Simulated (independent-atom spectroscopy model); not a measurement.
X-ray reflectivity of B₄C / SiC / La₂O₃ / SiO₂

Model calculation of the specular X-ray reflectivity by Parratt recursion with Névot-Croce roughness and Henke factors; no beam divergence or background; θ is the grazing angle of incidence, not 2θ. Photon energy 8047.8 eV; layers from the top.

```
layer  density (g/cm³)  thickness (nm)  roughness of its top (nm)
  B₄C             2.31            4.62                       0.99
  SiC             2.86            18.6                       0.36
La₂O₃             5.83            2.11                       0.53
 SiO₂              2.2       substrate                       0.37
```

(θ (°), log₁₀ R): (0.090, 0.00), (0.130, 0.00), (0.170, -0.01), (0.210, -0.02), (0.250, -0.17), (0.290, -1.68), (0.330, -1.25), (0.370, -1.38), (0.410, -2.29), (0.450, -2.15), (0.490, -1.96), (0.530, -2.28), (0.570, -2.63), (0.610, -2.39), (0.650, -2.39), (0.690, -2.76), (0.730, -3.09), (0.770, -2.74), (0.810, -2.65), (0.850, -2.91), (0.890, -3.46), (0.930, -3.32), (0.970, -3.04), (1.010, -3.09), (1.050, -3.44), (1.090, -3.84), (1.130, -3.64), (1.170, -3.50), (1.210, -3.61), (1.250, -3.88), (1.290, -4.10), (1.330, -4.09), (1.370, -4.08), (1.410, -4.14), (1.450, -4.25), (1.490, -4.42), (1.530, -4.65), (1.570, -4.76), (1.610, -4.68), (1.650, -4.66), (1.690, -4.85), (1.730, -5.29), (1.770, -5.51), (1.810, -5.21), (1.850, -5.13), (1.890, -5.36), (1.930, -5.97), (1.970, -6.13), (2.010, -5.64), (2.050, -5.55)

The reflectivity stays below one half from 0.29° on. Away from its ends the grid shows 9 minima deeper than 0.02 in log₁₀ R, and log₁₀ R is -5.6 at 2.05°.
